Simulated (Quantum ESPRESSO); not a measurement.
Field gradients of Na₂WO₄ from the PAW reconstruction of the field gradient on a scalar-relativistic PBE ground state (a modified build of Quantum ESPRESSO, JTH datasets). The input of pw.x:

```
&CONTROL
  calculation = 'scf'
  prefix = 'x'
  pseudo_dir = './pseudo'
  outdir = './out'
  tprnfor = .true.
/
&SYSTEM
  ibrav = 0
  nat = 14
  ntyp = 3
  ecutwfc = 60
  ecutrho = 240
  occupations = 'fixed'
  nbnd = 60
/
&ELECTRONS
  conv_thr = 1e-11
/
ATOMIC_SPECIES
O 15.999 O.GGA_PBE-JTH.UPF
W 183.840 W.GGA_PBE-JTH.UPF
Na 22.990 Na.GGA_PBE-JTH.UPF
CELL_PARAMETERS angstrom
    0.000000000000     4.564870000000     4.564870000000
    4.564870000000     0.000000000000     4.564870000000
    4.564870000000     4.564870000000     0.000000000000
ATOMIC_POSITIONS crystal
O      0.886367799100     0.886367799100     0.886367799100
O      0.909103397300     0.363632200900     0.363632200900
O      0.886367799100     0.886367799100     0.340896602700
O      0.363632200900     0.909103397300     0.363632200900
O      0.340896602700     0.886367799100     0.886367799100
O      0.363632200900     0.363632200900     0.363632200900
O      0.886367799100     0.340896602700     0.886367799100
O      0.363632200900     0.363632200900     0.909103397300
W      0.000000000000     0.000000000000     0.000000000000
W      0.250000000000     0.250000000000     0.250000000000
Na     0.625000000000     0.625000000000     0.625000000000
Na     0.125000000000     0.625000000000     0.625000000000
Na     0.625000000000     0.625000000000     0.125000000000
Na     0.625000000000     0.125000000000     0.625000000000
K_POINTS automatic
4 4 4 0 0 0
```
The cell was made here from an entry of the Crystallography Open Database (unchecked): atoms relaxed with PBE in the measured cell (PBE without dispersion, pw.x of Quantum ESPRESSO, symmetry kept).  Stability against distortions was not tested. The run has no spin polarisation.

Vzz is the sum of three terms, each taken along its main axis: the smooth valence density, the ions (nucleus and frozen core) with the augmentation charges of all other spheres, and the all-electron minus smooth density in the atom's own sphere. The split hangs on the datasets.  Cores are frozen. Against all-electron runs on small test molecules, this scheme's |Vzz| missed by −2 to +6 % on O. Na had no test against all-electron runs.

```json
[
 {"site": "O (atoms 1, 2, 3, 4, 5, 6, …)", "smooth valence density": "-0.308", "ions and other spheres": "0.388", "own sphere": "(withheld)", "Vzz (a.u.)": "(withheld)"},
 {"site": "Na (atoms 11, 12, 13, 14)", "smooth valence density": "0.051", "ions and other spheres": "-0.040", "own sphere": "(withheld)", "Vzz (a.u.)": "(withheld)"}
]
```

Problem. Complete the blanks.

Solution. 
- O (atoms 1, 2, 3, 4, 5, 6, …), own sphere: 0.135
- O (atoms 1, 2, 3, 4, 5, 6, …), Vzz (a.u.): 0.214
- Na (atoms 11, 12, 13, 14), own sphere: 0.087
- Na (atoms 11, 12, 13, 14), Vzz (a.u.): 0.099
